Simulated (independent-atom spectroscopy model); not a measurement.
Computed as the mass-weighted sum of elemental attenuation coefficients from the Elam tables. Densities come from database cells, mostly DFT-relaxed, and some compounds are hypothetical. Photon energy 300 keV.

Problem. Which material comes closest to a target of 3.9 for narrow-beam half-value layer (mm)?
A. PrMgNi₄ (7.587 g/cm³)
B. Mn₂B₄W (9.293 g/cm³)
C. Ta₂AgS₄ (7.161 g/cm³)
D. Cs₂As₂Pd (5.029 g/cm³)
E. K₃MnPCO₇ (2.784 g/cm³)
F. BaSi₂Ir₂ (9.273 g/cm³)

Solution. C. The values are BaSi₂Ir₂ 2.58; Mn₂B₄W 3.33; Ta₂AgS₄ 4.00; PrMgNi₄ 6.13; Cs₂As₂Pd 8.69; K₃MnPCO₇ 23.3.
